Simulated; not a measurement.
Data sheet: AlPt$_{3}$N (DFT)

AlPt₃N:
```cif
data_AlNPt3
_chemical_formula_sum 'Al1 Pt3 N1'
_space_group_name_H-M_alt 'P 1'
_space_group_IT_number 1
_cell_length_a 4.13408
_cell_length_b 4.13408
_cell_length_c 4.13408
_cell_angle_alpha 90.000
_cell_angle_beta 90.000
_cell_angle_gamma 90.000
loop_
_space_group_symop_operation_xyz
  'x, y, z'
loop_
_atom_site_label
_atom_site_type_symbol
_atom_site_fract_x
_atom_site_fract_y
_atom_site_fract_z
_atom_site_occupancy
Al1 Al 0.00000 0.00000 0.00000 1
Pt1 Pt 0.00000 0.50000 0.50000 1
Pt2 Pt 0.50000 0.00000 0.50000 1
Pt3 Pt 0.50000 0.50000 0.00000 1
N1 N 0.50000 0.50000 0.50000 1
```

Space group Pm-3m (No. 221), anti-perovskite; conventional cell a = 4.134 Å, b = 4.134 Å, c = 4.134 Å, α = 90.00°, β = 90.00°, γ = 90.00°.

Method: plane-wave PAW PBEsol. Geometry: relaxed at this level of theory. Other levels are named where they apply.

Cell and energy:

- Volume per atom = 14.13 Å³
- Density = 14.72 g/cm³
- Formation energy from the elements (no fitted shifts) = 0.31 eV/atom

Electronic structure:

* **Electronic character**: metallic (no gap)
* **Density of states at the Fermi level**: 0.45 states/eV per atom (mean over ±0.08 eV)
* **Gap with spin–orbit coupling**: none (metallic)

Mechanics:

- Bulk modulus (Birch–Murnaghan fit): 220 GPa
- Pressure derivative B′: 4.9
- Elastic constants (relaxed ions, GPa): C11 = 312, C12 = 174, C44 = -24.5
- Mechanical stability: unstable (C has a negative eigenvalue)

Phonons:

* **Highest zone-centre frequency**: 330 cm⁻¹
* **Zone-centre stability**: unstable, softest mode 132i cm⁻¹

The start of the workflow was typed in or built on a structure type; neither database checked (COD, Materials Project) lists it. Its standing as an ambient phase is unchecked. The PBEsol relaxation kept the symmetry of its start. The run is not spin-polarised. The volume moved by 18 % from the start of the relaxation. Its formation energy is positive at this level, so the cell may be metastable or incomplete. As this level gives no gap, shear constants depend on the k-mesh and smearing (Fermi–Dirac, 0.1 eV here). As this level gives no gap, phonon frequencies hold no LO–TO term and depend on the k-mesh and smearing (Fermi–Dirac, 0.1 eV here). The references are the lowest solids computed at this level, not always the standard phases (solids in place of the gases). Spin–orbit coupling is left out wherever it is not named.

Potentials: the earlier of the program's two PAW sets. The files were generated under PBE; for other functionals the program regenerates the frozen cores, and for LDA and PBEsol the local potential too.
